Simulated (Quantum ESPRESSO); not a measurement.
**Quadrupole interaction in SeO$_{2}$**

```yaml
crystal:
  lattice:
    - [8.37186, 0.00000, 0.00000]
    - [0.00000, 8.37186, 0.00000]
    - [0.00000, 0.00000, 5.08260]
  atoms:
    - { symbol: Se, position: [0.29259, 0.36464, 0.50000] }
    - { symbol: Se, position: [0.70741, 0.63536, 0.50000] }
    - { symbol: Se, position: [0.63536, 0.29259, 0.00000] }
    - { symbol: Se, position: [0.36464, 0.70741, 0.00000] }
    - { symbol: Se, position: [0.79259, 0.13536, 0.50000] }
    - { symbol: Se, position: [0.20741, 0.86464, 0.50000] }
    - { symbol: Se, position: [0.13536, 0.20741, 0.00000] }
    - { symbol: Se, position: [0.86464, 0.79259, 0.00000] }
    - { symbol: O, position: [0.32623, 0.55724, 0.50000] }
    - { symbol: O, position: [0.67377, 0.44276, 0.50000] }
    - { symbol: O, position: [0.44276, 0.32623, 0.00000] }
    - { symbol: O, position: [0.55724, 0.67377, 0.00000] }
    - { symbol: O, position: [0.82623, 0.94276, 0.50000] }
    - { symbol: O, position: [0.17377, 0.05724, 0.50000] }
    - { symbol: O, position: [0.94276, 0.17377, 0.00000] }
    - { symbol: O, position: [0.05724, 0.82623, 0.00000] }
    - { symbol: O, position: [0.13909, 0.36091, 0.25000] }
    - { symbol: O, position: [0.86091, 0.63909, 0.75000] }
    - { symbol: O, position: [0.63909, 0.13909, 0.75000] }
    - { symbol: O, position: [0.36091, 0.86091, 0.25000] }
    - { symbol: O, position: [0.86091, 0.63909, 0.25000] }
    - { symbol: O, position: [0.13909, 0.36091, 0.75000] }
    - { symbol: O, position: [0.36091, 0.86091, 0.75000] }
    - { symbol: O, position: [0.63909, 0.13909, 0.25000] }
```
The cell comes from the Materials Project (a computed structure). It is SeO2 in P4₂/mbc; whether this form has been observed was not checked. Stability against distortions was not tested. Forces on the atoms reach 1.16 eV/Å at this level.

Computed: field gradients by PBE PAW (JTH datasets; density from pw.x of a modified build of Quantum ESPRESSO, gradients reconstructed from it by a script), 22.5 Ha, k-mesh 3×3×5 through Γ.

| site | site symmetry | Vzz (10²¹ V/m²) | η_Q | ∣C_Q∣ (MHz) |
|---|---|---|---|---|
| Se (atoms 1, 2, 3, 4, 5, 6, …) | m | -37.47 | 0.20 | – |
| O1 (atoms 9, 10, 11, 12, 13, 14, …) | m | 13.73 | 0.29 | 8.50 (¹⁷O) |
| O2 (atoms 17, 18, 19, 20, 21, 22, …) | 2 | 14.54 | 0.98 | 9.00 (¹⁷O) |

Quadrupole moments taken as inputs (sizes, barn, from the tables of PySCF and pymatgen): ¹⁷O 0.0256.

Principal values are ordered |Vxx| ≤ |Vyy| ≤ |Vzz|, η = (Vxx − Vyy)/Vzz, and C_Q = eQVzz/h is given by its size. Cores are frozen. Against all-electron runs on small test molecules, this scheme's |Vzz| missed by −2 to +6 % on O. Se had no test against all-electron runs. Where η passes 0.9 the sign of Vzz means little.
